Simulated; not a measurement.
Here is the system:

Starting cell, MoSi₂ (MoSi2 type, space group I4/mmm):

```
CELL_PARAMETERS angstrom
     -1.60850     1.60850     3.93661
      1.60850    -1.60850     3.93661
      1.60850     1.60850    -3.93661
ATOMIC_POSITIONS crystal
  Mo 0.00000 0.00000 0.00000
  Si 0.33511 0.33511 0.00000
  Si 0.66489 0.66489 0.00000
```

Scan: atom 2 (Si, nearest neighbour Si at 2.596 Å; its periodic images, 3.2 Å or more away, move with it) is displaced towards the nearest neighbour, direction (0.000, 0.000, 1.000) in Cartesian axes, by s. The other atoms stay.

All values below come from PBE (plane waves to 420 eV, PAW, scalar-relativistic). k mesh 16×16×16 (Γ-centred), Fermi-Dirac smearing 0.05 eV. E stands for the smeared free energy. With partly filled bands, energies and forces of such displacements shift with the k mesh and the smearing. MoSi2 is run without spin polarisation. MoSi2 was relaxed with its symmetry unable to fall. The PAW data are the program's earlier set. The zero of ΔE is the undisplaced structure.

The scan covers s from -0.260 to 0.260 Å in 11 points.

Q: Is this a single well or a double well?

A: A single well with its minimum at or next to zero displacement.

Q: Is the energy the same for displacements of ±0.260 Å, and if not, which side lies higher?

A: Not even: the positive side lies higher at ±0.260 Å. With its periodic images moving along, the atom's site symmetry in this cell is 4mm.

Q: What is the force constant k = d²E/ds² of this move at s = 0?

A: 12.4 eV/Å².

(For displaced atoms, the force is minus the slope of the energy, and its curvature is a force constant, which sets phonon frequencies.)
